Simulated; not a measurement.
ZnF$_{2}$:
```xyz
6
Lattice="4.6302 0.0000 0.0000 0.0000 4.6302 0.0000 0.0000 0.0000 3.0882" Properties=species:S:1:pos:R:3 pbc="T T T"
Zn     0.0000     0.0000     0.0000
Zn     2.3151     2.3151     1.5441
F      1.4043     1.4043     0.0000
F      0.9108     3.7194     1.5441
F      3.2259     3.2259     0.0000
F      3.7194     0.9108     1.5441
```

x, y and z are the axes in which the lattice vectors are written.

Problem. Give the high-frequency dielectric tensor and the Born effective charge tensors of the independent atoms from DFPT, plane-wave PAW LDA.

Solution. 
ε∞:
```
2.59  0.00  0.00
0.00  2.59  0.00
0.00  0.00  2.70
```
Z* of atom 1 (Zn), rows: field, columns: displacement, in e:
```
2.22  0.16  0.00
0.16  2.22  0.00
0.00  0.00  2.42
```
Z* of atom 3 (F), rows: field, columns: displacement, in e:
```
-1.11  -0.41   0.00
-0.41  -1.11   0.00
 0.00   0.00  -1.21
```

Space group P4_2/mnm (rutile). The cell was relaxed with LDA under the symmetry of its start.

Potentials: the later of the program's two PAW sets.
